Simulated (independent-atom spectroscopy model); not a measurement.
Calculated for a thin film: kinematic factor at the mean atomic weight, Rutherford cross section in the laboratory frame with L'Ecuyer screening, area = atoms × cross section. Energy loss, isotope splitting and nuclear resonances are left out, resolution is ideal, and atoms about as light as the ion give no peak. Conditions: 2 MeV ⁴He ions, scattering angle 150°.

Question: Which composition gives this spectrum?

| energy (keV) | relative intensity |
| --- | --- |
| 1252 | 16.4 |
| 1433 | 9.5 |
| 1829 | 100.0 |

In this model the signal per atom, relative to the largest, is 0.0546 for the peak at 1252, 0.0952 for the peak at 1433, 1.00 for the peak at 1829.

A. Er₃Sc₂S₇
B. Er₃ScS₆
C. ErScS₃
D. Er₂Sc₂S₃

Answer: C. Assignments: 1252 S, 1433 Sc, 1829 Er. Intensity over signal per atom gives S 16.4/0.0546 ≈ 300, Sc 9.5/0.0952 ≈ 100, Er 100.0/1.00 ≈ 100, in the ratio 3 : 1 : 1.
